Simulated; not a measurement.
In plane-wave PAW r²SCAN, Zr₂SiN in the hexagonal phase (P6_3/mmc; Zr on 4f, Si on 2d, N on 2a) relaxes to a = 3.262 Å, c = 13.419 Å. N has 6 nearest neighbours from 2.28 Å (octahedral). Its formation energy from the elements is -120 kJ/mol of atoms, with no fitted shifts.

Electronic character: metallic (no gap). Gap from r²SCAN with spin–orbit coupling: none (metallic).

The bulk modulus is 169 GPa. The relaxed-ion elastic constants in GPa are C11 = 240, C12 = 110, C13 = 142, C33 = 296, C44 = 135. The elastic constants imply a Debye temperature near 505 K. Bader charges are Zr +1.61, Si -1.28, N -1.93 e.

The start of the workflow was typed in or built on a structure type; neither database checked (COD, Materials Project) lists it. Whether it is the stable phase at ambient conditions was not checked. The r²SCAN relaxation kept the symmetry of its start; its stability against distortions is not shown here. No spin polarisation was allowed. As this level gives no gap, shear constants depend on the k-mesh and smearing (Fermi–Dirac, 0.1 eV here). On the denser mesh and wider smearing of the elastic run this cell carries a stress of 0.3 GPa. The references are the lowest solids computed at this level, not always the standard phases (solids in place of the gases). Spin–orbit coupling is left out wherever it is not named.

Potentials: the earlier of the program's two PAW sets. The files were generated under PBE; for other functionals the program regenerates the frozen cores, and for LDA and PBEsol the local potential too.
